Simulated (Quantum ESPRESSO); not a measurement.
# Electric field gradients in K$_{2}$MgH$_{4}$

```
K2MgH4
1.0
   -2.00446     2.00446     6.77646
    2.00446    -2.00446     6.77646
    2.00446     2.00446    -6.77646
K Mg H
2 1 4
Direct
  0.64392   0.64392   0.00000
  0.35608   0.35608   0.00000
  0.00000   0.00000   0.00000
  0.00000   0.50000   0.50000
  0.50000   0.00000   0.50000
  0.85195   0.85195   0.00000
  0.14805   0.14805   0.00000
```
The cell comes from the Materials Project (a computed structure). It is K2MgH4 in I4/mmm; whether this form has been observed was not checked. Stability against distortions was not tested.

Computed: field gradients by the PAW reconstruction of the field gradient on a scalar-relativistic PBE ground state (a modified build of Quantum ESPRESSO, JTH datasets), 30 Ha, k-mesh 8×8×8 through Γ.

| site | site symmetry | Vzz (10²¹ V/m²) | η_Q | ∣C_Q∣ (MHz) |
|---|---|---|---|---|
| K (atoms 1, 2) | 4mm | under 0.2 | – | under 0.27 (³⁹K) |
| Mg (atom 3) | 4/mmm | -0.57 | 0.00 | 2.74 (²⁵Mg) |
| H1 (atoms 4, 5) | mmm | 0.49 | 0.03 | 0.034 (²H) |
| H2 (atoms 6, 7) | 4mm | 0.24 | 0.00 | 0.017 (²H) |

Quadrupole moments taken as inputs (sizes, barn, from the tables of PySCF and pymatgen): ³⁹K 0.0585, ²⁵Mg 0.199, ²H 0.00286.

Convention: |Vzz| is the largest principal value, η_Q = (Vxx − Vyy)/Vzz, |C_Q| = |eQVzz/h|. Cores are frozen. Against all-electron runs on small test molecules, this scheme's |Vzz| missed by −3 to +1 % on H. Mg had no test against all-electron runs. Static lattice: thermal averaging is not included.
